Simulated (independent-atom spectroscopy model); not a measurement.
# Angle-resolved photoemission from 2.9 nm Rh on Si

Simulated: angle-resolved photoelectron peak ratio of a uniform film on a substrate, with effective attenuation lengths from TPP-2M inelastic mean free paths (nominal band gaps) corrected for elastic scattering by the single-scattering albedo, Dirac-Hartree-Slater cross sections, magic-angle geometry in the dipole approximation. Angles are from the surface normal. Film Rh (10.97 g/cm³) on Si (2.33 g/cm³), photon energy 1486.7 eV, peaks Rh 3d5/2 (film) and Si 2s (substrate).

Attenuation lengths: 1.30 nm for the film peak in the film, 1.44 nm for the substrate peak in the film and 2.75 nm in the substrate.

The ratio is R = R∞·[1 − exp(−d/(L_f cos θ))]/exp(−d/(L_s cos θ)), with L_f and L_s the first two lengths and R∞ = 5.204 the ratio of the bulk signals, which holds the third.

| emission angle (°) | film/substrate ratio |
| --- | --- |
| 0 | 34.8 |
| 10 | 36.0 |
| 20 | 40.2 |
| 30 | 49.2 |
| 40 | 68.2 |
| 45 | 85.9 |
| 50 | 116 |
| 55 | 171 |
